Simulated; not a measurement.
TaSnO:
Space group P4/nmm, origin choice 1 (No. 129); a = b = 3.986 Å, c = 6.624 Å, α = β = γ = 90.00°

| atom | site | symmetry | x | y | z |
|---|---|---|---|---|---|
| Ta | 2c | 4mm | 0.5000 | 0.0000 | 0.3257 |
| Sn | 2a | -4m2 | 0.0000 | 0.0000 | 0.0000 |
| O | 2c | 4mm | 0.0000 | 0.5000 | 0.3941 |

Relaxed at zero pressure with the unnamed program at the PBEsol level (PAW).

### Question
The volume is raised by 6 % and shape and atoms relax at that volume. What pressure results, and how do the axes share the change?

### Answer
-0.9 GPa; a 3.5 %, b 3.5 %, c -1.1 %; the energy rises by 5 meV/atom.

### Question
Give the new structure.

### Answer

Space group P4/nmm, origin choice 1 (No. 129); a = b = 4.126 Å, c = 6.553 Å, α = β = γ = 90.00°

```tsv
atom	site	symmetry	x	y	z
Ta	2c	4mm	0.5000	0.0000	0.3154
Sn	2a	-4m2	0.0000	0.0000	0.0000
O	2c	4mm	0.0000	0.5000	0.4067
```

The phase is kept; no other phase was compared at this pressure.

The start of the workflow was typed in or built on a structure type; neither database checked (COD, Materials Project) lists it. Whether it is the stable phase at ambient conditions was not checked. The PBEsol relaxation kept the symmetry of its start; whether a distortion lowers the energy is not shown. The run is not spin-polarised. Spin–orbit coupling is left out wherever it is not named.

Potentials: the earlier of the program's two PAW sets. The files were generated under PBE; for other functionals the program regenerates the frozen cores, and for LDA and PBEsol the local potential too.
